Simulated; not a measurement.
A single layer of BaSrN after relaxation:

```xyz
3
Lattice="3.8874 0.0000 0.0000 -1.9437 3.3666 0.0000 0.0000 0.0000 31.7581" Properties=species:S:1:pos:R:3 pbc="T T F"
Sr    0.0000    0.0000   14.4226
N     1.9437    1.1222   15.8399
Ba    0.0000    2.2444   17.3205
```

The calculation used DFT PBE+D3(BJ), scalar-relativistic, plane waves, PAW. Settings: cutoff 420 eV, Γ-centred mesh 12×12×1 on the computed 3-atom cell, Gaussian smearing of 0.10 eV; no spin polarisation. The sheet is isolated along c (Coulomb cut-off).

* Band gap on the sampled k points: none (metal)
* Work function: 3.03 eV (top face), 3.41 eV (bottom face)
* Bader charges (e): Sr1 0.97, N2 -1.86, Ba3 0.88

Path Γ–M–K–Γ, 16 steps a segment, one row in 4; levels in eV from the Fermi level, bands counted among those of the PAW valence electrons:

```tsv
k (1/Å)	point	band 12	band 13	band 14	band 15	band 16	band 17
0.000	Γ	-2.21	-1.16	-0.28	1.25	2.22	2.53
0.233		-2.16	-0.70	-0.21	1.28	1.70	2.63
0.467		-2.06	-0.23	0.18	0.78	2.08	2.38
0.700		-2.00	0.05	0.55	0.97	1.98	2.63
0.933	M	-1.99	0.00	1.01	1.22	1.98	2.34
1.068		-1.98	0.11	1.04	1.25	1.92	2.36
1.203		-1.97	0.42	1.07	1.30	1.81	2.43
1.337		-1.95	0.84	1.07	1.29	1.80	2.50
1.472	K	-1.93	1.06	1.08	1.26	1.85	2.59
1.741		-2.01	0.67	1.01	1.08	1.37	2.87
2.011		-2.06	0.08	0.33	0.79	1.75	2.38
2.280		-2.14	-0.59	-0.18	1.22	1.71	2.62
2.550	Γ	-2.21	-1.16	-0.28	1.25	2.22	2.53
```

Spin-orbit coupling is left out, which matters for the bands of heavy elements. 

Run time: the PBE+D3(BJ) single point behind this (3 atoms in its input) took 56 s of wall time on one thread (processor not recorded). Launch command: `dft run input.yaml --threads 1 --pin off --max-ram 3072MiB --backend cpu --events-out ev --progress --plain --runs-dir out`. The program was a development build.
